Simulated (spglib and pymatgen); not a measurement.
Data:

```cif
data_Os2Sb4
_chemical_formula_sum 'Sb4 Os2'
_space_group_name_H-M_alt 'P 1'
_space_group_IT_number 1
_cell_length_a 5.96539
_cell_length_b 6.72350
_cell_length_c 3.24312
_cell_angle_alpha 90.000
_cell_angle_beta 90.000
_cell_angle_gamma 90.000
loop_
_space_group_symop_operation_xyz
  'x, y, z'
loop_
_atom_site_label
_atom_site_type_symbol
_atom_site_fract_x
_atom_site_fract_y
_atom_site_fract_z
_atom_site_occupancy
Sb1 Sb 0.31814 0.85850 0.50000 1
Sb2 Sb 0.68186 0.14150 0.50000 1
Sb3 Sb 0.81814 0.64150 0.00000 1
Sb4 Sb 0.18186 0.35850 0.00000 1
Os1 Os 0.50000 0.50000 0.50000 1
Os2 Os 0.00000 0.00000 0.00000 1
```

Task: What is the symmetry of this crystal? Give space group, standard cell and sites.

Result: Orthorhombic, point group mmm, Pearson symbol oP6; the primitive cell holds 6 atoms. Sites, in one of the equivalent choices of origin:

Space group Pnnm (No. 58); a = 5.9654 Å, b = 6.7235 Å, c = 3.2431 Å, α = 90.00°, β = 90.00°, γ = 90.00°

```csv
atom,site,symmetry,x,y,z
Sb,4g,..m,0.1819,0.3585,0.0000
Os,2a,..2/m,0.0000,0.0000,0.0000
```

Structure: Materials Project mp-2695, relaxed with DFT. Worked out with spglib and pymatgen to 0.01 Å.
